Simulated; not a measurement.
**Is this Zn₂CdSe₃ stable against decomposition?**

Theory: DFT PBE, scalar-relativistic, plane waves, PAW. All cells share a 420 eV cutoff and Γ-centred k meshes spaced at most about 0.3 Å⁻¹ (about 0.25 or finer for metals, 2π included). No spin polarisation.

Energies over the elements count from the elements' standard structures at the same level, with no fitted energy shifts.

All energies are static (0 K, no zero-point motion). The reference form of Se is held partly by dispersion forces, which this level lacks.

The competitors are the elements and 9 reference phases of this chemical system (from databases or known types, among them CdSe, CdSe2, Zn3Cd, Zn3CdSe4, Zn4CdSe5, ZnCd3Se4, ZnCdSe2, ZnSe), relaxed at the same level; other known phases may be missing.

The candidate was reached from: Li2PrO3 type (Cmmm).

```
Zn Cd Se
1.0
     2.84457   -5.90449    0.00000
     2.84457    5.90449    0.00000
     0.00000    0.00000    4.16740
Zn Cd Se
2 1 3
Direct
  0.64133 0.35867 0.50000
  0.35867 0.64133 0.50000
  0.00000 0.00000 0.00000
  0.50000 0.50000 0.00000
  0.84690 0.15310 0.50000
  0.15310 0.84690 0.50000
```

**Question.** Into what would it decompose?

**Answer.** Its formation energy is -0.412 eV/atom. The lowest competing mixture at this composition is this:

```csv
phase,space group,source,share of atoms,ΔE_f (eV/atom)
CdSe,F-43m (No. 216),Materials Project,0.3333,-0.633
ZnSe,F-43m (No. 216),Materials Project,0.6667,-0.713
```

The mixture lies at -0.686 eV/atom, and the candidate lies 0.27 eV/atom above it (0.28 eV/atom from unrounded values). The candidate matches no cell in the subsets of the Crystallography Open Database and the Materials Project at hand. A phase this far over the hull is unlikely to be made.
